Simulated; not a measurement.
DMSO on a (111) slab of GaSb (F-43m (No. 216)), 4 planes, outer planes Ga (top) and Sb (bottom), 1 a cell of 65.1 Å², relaxed and still whole (its atoms last):

```yaml
crystal:
  lattice:
    - [8.66808, 0.00000, 0.00000]
    - [-4.33404, 7.50678, 0.00000]
    - [0.00000, 0.00000, 25.66721]
  atoms:
    - { symbol: Sb, position: [0.50000, 0.00000, 0.31168] }
    - { symbol: Sb, position: [0.50000, 0.50000, 0.31168] }
    - { symbol: Sb, position: [0.00000, 0.00000, 0.31168] }
    - { symbol: Sb, position: [0.00000, 0.50000, 0.31168] }
    - { symbol: Ga, position: [0.16667, 0.83333, 0.34615] }
    - { symbol: Ga, position: [0.16667, 0.33333, 0.34615] }
    - { symbol: Ga, position: [0.66667, 0.83333, 0.34615] }
    - { symbol: Ga, position: [0.66667, 0.33333, 0.34615] }
    - { symbol: Sb, position: [0.68033, 0.85632, 0.45553] }
    - { symbol: Sb, position: [0.68231, 0.32432, 0.45462] }
    - { symbol: Sb, position: [0.17282, 0.83558, 0.45499] }
    - { symbol: Sb, position: [0.14703, 0.32019, 0.45395] }
    - { symbol: Ga, position: [0.33958, 0.65890, 0.47585] }
    - { symbol: Ga, position: [0.34532, 0.18030, 0.48029] }
    - { symbol: Ga, position: [0.82918, 0.66371, 0.47464] }
    - { symbol: Ga, position: [0.83706, 0.16991, 0.50912] }
    - { symbol: C, position: [0.11104, 0.85283, 0.61210] }
    - { symbol: S, position: [0.11533, 0.03452, 0.57628] }
    - { symbol: C, position: [0.07762, 0.14482, 0.63034] }
    - { symbol: O, position: [0.31433, 0.15981, 0.56339] }
    - { symbol: H, position: [0.14510, 0.77989, 0.58376] }
    - { symbol: H, position: [0.97513, 0.76651, 0.62659] }
    - { symbol: H, position: [0.20839, 0.90588, 0.64391] }
    - { symbol: H, position: [0.18027, 0.17799, 0.66011] }
    - { symbol: H, position: [0.08414, 0.26464, 0.61396] }
    - { symbol: H, position: [0.94339, 0.05647, 0.64561] }
```

Method: DFT PBE+D3(BJ), scalar-relativistic, plane waves, PAW. Cutoff 420 eV; k points 3×3×1 on the computed 26-atom cell (Γ-centred); Gaussian smearing, width 0.10 eV; no spin polarisation. A dipole correction removes the field between periodic images along c.

It binds with 0.86 eV a molecule against the clean slab and the free molecule (no zero-point or thermal terms); its shortest contact is O–Ga 2.15 Å. Take first-order desorption with no barrier to adsorption, no reaction on the face and an assumed prefactor of 10^13 s⁻¹.

Q: How long does a molecule stay at 400 K?

A: τ = ν⁻¹·exp(E/k_BT) with k_BT = 0.0345 eV: E/k_BT = 24.9, so τ ≈ 7×10^-3 s. At about one hit a site a second (10⁻⁶ mbar) the coverage is near τ × 1 s⁻¹, so a layer needs roughly 1×10^-4 mbar.

Q: Where does its peak lie in a desorption experiment heated at 5 K/s?

A: The peak obeys E/(k_B·T_p²) = (ν/β)·exp(−E/k_BT_p). Solving gives T_p ≈ 325 K (E/k_BT_p = 30.7). An error of 0.1 eV in E moves it by about 38 K, and larger molecules have larger prefactors, which lowers it.

Q: Is this physisorption or chemisorption?

A: The tightest contact, O–Ga 2.15 Å, is 1.14 times the sum of covalent radii, and deformation and lateral interaction add up to +0.08 eV. This is chemisorption.

The clean reference is an ideal cut relaxed in this small cell. Real faces with dangling bonds reconstruct or are passivated, and a lower clean face would weaken the binding, shorten τ and lower T_p.

The molecule may also break up before it leaves, which wasn't tried.

Wall-clock times, where recorded: PBE+D3(BJ) cell relaxation (2 atoms), 2.3 s; PBE+D3(BJ) single point (3 runs, 10 to 26 atoms), 9 to 67 s each; PBE+D3(BJ) relaxation (4 runs, 10 to 26 atoms), 23 s to 47 min each. They ran on 4 threads of AMD EPYC 9R45 (Zen 5) or Arm Neoverse V1. Launch command of the longest: `dft run input.yaml --threads 4 --pin off --max-ram 10240MiB --backend cpu --events-out ev --progress --plain --runs-dir out`. The times give a sense of scale, and aren't a controlled comparison. The hosts were shared, so the times are rough. The program was a development build.
